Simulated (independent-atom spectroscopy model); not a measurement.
## X-ray reflectivity of Ir / SiO₂

Calculated: specular X-ray reflectivity by Parratt recursion with Névot-Croce roughness and Henke factors; no beam divergence or background; θ is the grazing angle of incidence, not 2θ. Photon energy 10000 eV; layers from the top.

| layer | density (g/cm³) | thickness (nm) | roughness of its top (nm) |
| --- | --- | --- | --- |
| Ir | 22.1 | 9.97 | 1 |
| SiO₂ | 2.2 | substrate | 0.66 |

(θ (°), log₁₀ R): (0.100, -0.02), (0.150, -0.02), (0.200, -0.03), (0.250, -0.04), (0.300, -0.06), (0.350, -0.08), (0.400, -0.12), (0.450, -0.22), (0.500, -0.47), (0.550, -1.21), (0.600, -2.48), (0.650, -1.59), (0.700, -1.57), (0.750, -1.87), (0.800, -2.51), (0.850, -4.03), (0.900, -3.01), (0.950, -2.72), (1.000, -2.76), (1.050, -3.01), (1.100, -3.47), (1.150, -4.05), (1.200, -4.05), (1.250, -3.85), (1.300, -3.84), (1.350, -3.99), (1.400, -4.25), (1.450, -4.58), (1.500, -4.81), (1.550, -4.86), (1.600, -4.89), (1.650, -4.98), (1.700, -5.15), (1.750, -5.37), (1.800, -5.58), (1.850, -5.75), (1.900, -5.87), (1.950, -5.99), (2.000, -6.13), (2.050, -6.31), (2.100, -6.49), (2.150, -6.68), (2.200, -6.85), (2.250, -7.01), (2.300, -7.17), (2.350, -7.34), (2.400, -7.52), (2.450, -7.70), (2.500, -7.89), (2.550, -8.07), (2.600, -8.25), (2.650, -8.44), (2.700, -8.63), (2.750, -8.82)

The reflectivity stays below one half from 0.5° on. Away from its ends the grid shows 3 minima deeper than 0.02 in log₁₀ R, and log₁₀ R is -8.8 at 2.75°.
